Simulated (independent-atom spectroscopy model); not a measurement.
Calculated: angle-resolved photoelectron peak ratio of a uniform film on a substrate, with effective attenuation lengths from TPP-2M inelastic mean free paths (nominal band gaps) corrected for elastic scattering by the single-scattering albedo, Dirac-Hartree-Slater cross sections, magic-angle geometry in the dipole approximation. Angles are from the surface normal. Film LiF (2.34 g/cm³) on Al₂O₃ (3.95 g/cm³), photon energy 1486.7 eV, peaks F 1s (film) and O 1s (substrate).

Attenuation lengths: 3.08 nm for the film peak in the film, 3.57 nm for the substrate peak in the film and 2.06 nm in the substrate.

Q: The model is R = R∞·[1 − exp(−d/(L_f cos θ))]/exp(−d/(L_s cos θ)), with L_f and L_s the lengths of the film and substrate peaks in the film, and R∞ = 1.765 the ratio of the two bulk signals. How thick is the film?

```csv
emission angle (°),film/substrate ratio
0,0.471
10,0.479
20,0.504
30,0.552
40,0.633
45,0.693
50,0.772
55,0.881
```

A: d = 0.75 nm. At normal emission 1 − exp(−d/L_f) = 0.216 and exp(−d/L_s) = 0.810, which gives R ≈ 0.471.
